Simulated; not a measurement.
An input:

Input:
```yaml
crystal:
  lattice:
    - [-1.8354352882, 1.8354352882, 5.4858216876]
    - [1.8354352882, -1.8354352882, 5.4858216876]
    - [1.8354352882, 1.8354352882, -5.4858216876]
  atoms:
    - { symbol: Hg, position: [0.8844755925, 0.8844755925, 0.0] }
    - { symbol: Hg, position: [0.1155244075, 0.1155244075, 0.0] }
    - { symbol: F, position: [0.689059172, 0.689059172, 0.0] }
    - { symbol: F, position: [0.310940828, 0.310940828, 0.0] }
kpoints:
  mp_grid: { grid: [11, 11, 11] }
  band_path:
    path:
      - [[0.0, 0.0, 0.0], [0.0, 0.0, 0.5], [0.25, 0.25, 0.25], [0.0, 0.5, 0.0], [0.0, 0.0, 0.0], [0.5, 0.5, -0.5], [0.2779856107, 0.7220143893, -0.2779856107]]  # Γ-X-P-N-Γ-M-S
      - [[-0.2779856107, 0.2779856107, 0.2779856107], [0.0, 0.0, 0.0]]  # S_0-Γ
      - [[0.0, 0.0, 0.5], [-0.0559712215, 0.0559712215, 0.5]]  # X-R
      - [[0.5, 0.5, -0.0559712215], [0.5, 0.5, -0.5]]  # G-M
      - [VBM, CBM]
    npoints: 12
hamiltonian:
  xc: r2scan
  pseudopotentials: { kind: paw }
scf:
  n_extra_bands: 8
  convergence: { dr2_threshold: 0.0000000001 }
  occupations: { method: fixed }
checkpoint: { write: static.run }
output:
  forces: true
  stress: true
  eigenvalues: true
  cutoff_correction: 700 eV
  dos:
    e_range: [-15.0, 12.0]
    de: 0.05
    nscf_kmesh: { grid: [16, 16, 16] }
    projected: { site_lists: { cell: [F, Hg] } }
```

Question: How many symmetry operations and irreducible k-points will the run report?

Answer: 16 operations, 126 of 1331 k-points.

Question: With a cutoff of 500 eV, how many plane waves at Γ?

Answer: 1873.

It took roughly 2.5 core-minutes on shared server cores.

Space group I4/mmm. The first step of the workflow began from a Materials Project structure, measured or hypothetical; the Crystallography Open Database files this formula in space group No. 139, but the cells were not matched. Its standing as an ambient phase is unchecked. Symmetry was held in the r²SCAN relaxation; whether a distortion lowers the energy is not shown. A crystal of weakly bound molecules computed without a dispersion correction: the cell and the soft elastic constants depend strongly on that. Scalar-relativistic: spin–orbit coupling is off unless named, which matters more the heavier the elements.

Potentials: the later of the program's two PAW sets.

The program is a plane-wave DFT code.
